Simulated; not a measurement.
## Is this AlNi5 stable against decomposition?

All numbers below come from DFT PBE, scalar-relativistic, plane waves, PAW. Settings: cutoff 420 eV, Γ-centred meshes spaced at most about 0.3 Å⁻¹, and about 0.25 Å⁻¹ or finer for metals (2π included), Gaussian smearing. Spin is collinear.

Formation energies are uncorrected and refer to the elements' standard structures at the same level.

All energies are static (0 K, no zero-point motion). The magnetic state reached may not be the lowest.

The competitors are the elements and 8 reference phases of this chemical system (from databases or known types: Al2Ni3, Al3Ni, Al3Ni2, Al3Ni5, Al4Ni3, AlNi, AlNi2, AlNi3), relaxed at the same level; other known phases may be missing.

The candidate was reached from: Al and Ni ordered on fcc sites.

```yaml
crystal:
  lattice:
    - [2.57002, 0.00000, 0.00000]
    - [-1.28501, 2.22570, 0.00000]
    - [0.00000, 0.00000, 11.96203]
  atoms:
    - { symbol: Al, position: [0.00000, 0.00000, 0.00000] }
    - { symbol: Ni, position: [0.66667, 0.33333, 0.66588] }
    - { symbol: Ni, position: [0.33333, 0.66667, 0.83567] }
    - { symbol: Ni, position: [0.66667, 0.33333, 0.16433] }
    - { symbol: Ni, position: [0.33333, 0.66667, 0.33412] }
    - { symbol: Ni, position: [0.00000, 0.00000, 0.50000] }
```

**Question.** Is it stable, and against what?

**Answer.** Not stable. Its formation energy is -0.085 eV/atom. The lowest competing mixture at this composition is this:

| phase | space group | source | share of atoms | ΔE_f (eV/atom) |
| --- | --- | --- | --- | --- |
| Ni | - | element | 0.3333 | -0.0004 |
| AlNi3 | Pm-3m (No. 221) | Materials Project | 0.6667 | -0.431 |

The lowest database cell of Ni (-0.0004) lies slightly below the reference, hence the non-zero entry.

The mixture lies at -0.287 eV/atom, and the candidate lies 0.20 eV/atom above it. The candidate matches no cell in the subsets of the Crystallography Open Database and the Materials Project at hand. A phase this far over the hull is unlikely to be made. It carries parallel moments up to 0.5 μB.
